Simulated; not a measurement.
Y(BC)2 (space group P4/mbm)

```cif
data_C4B4Y2
_chemical_formula_sum 'Y2 B4 C4'
_space_group_name_H-M_alt 'P 1'
_space_group_IT_number 1
_cell_length_a 5.32960
_cell_length_b 5.32960
_cell_length_c 3.50447
_cell_angle_alpha 90.000
_cell_angle_beta 90.000
_cell_angle_gamma 90.000
loop_
_space_group_symop_operation_xyz
  'x, y, z'
loop_
_atom_site_label
_atom_site_type_symbol
_atom_site_fract_x
_atom_site_fract_y
_atom_site_fract_z
_atom_site_occupancy
Y1 Y 0.50000 0.50000 0.00000 1
Y2 Y 0.00000 0.00000 0.00000 1
B1 B 0.86380 0.36380 0.50000 1
B2 B 0.13620 0.63620 0.50000 1
B3 B 0.63620 0.86380 0.50000 1
B4 B 0.36380 0.13620 0.50000 1
C1 C 0.66223 0.16223 0.50000 1
C2 C 0.33777 0.83777 0.50000 1
C3 C 0.83777 0.66223 0.50000 1
C4 C 0.16223 0.33777 0.50000 1
```

Equation-of-state scan: isotropic scaling of the cell above, V₀ being its volume. The atoms relax within the cell's symmetry.

All values below come from PBEsol (plane waves to 420 eV, PAW, scalar-relativistic). k mesh 9×9×13 (Γ-centred), Fermi-Dirac smearing 0.05 eV. Energies are smeared free energies. Compression counts positive. With the shape held, the modulus is that of even scaling; a crystal free to change shape is softer. This structure of Y(BC)2 comes from the Materials Project and wasn't matched to a measured cell, so whether it has been observed is unchecked. Y(BC)2 is run without spin polarisation. Y(BC)2 was relaxed with its symmetry unable to fall. The zero of ΔE is the relaxed starting cell.

The scan covers V/V₀ from 0.840 to 1.160 in 9 points.

Problem. What is the fitted pressure derivative B₀′?

Solution. 3.7.

Problem. What bulk modulus at fixed cell shape B₀ follows from a third-order Birch-Murnaghan fit?

Solution. 211 GPa.

(A scan under strain: stresses follow from slopes of the energy per volume, elastic moduli from its curvatures.)
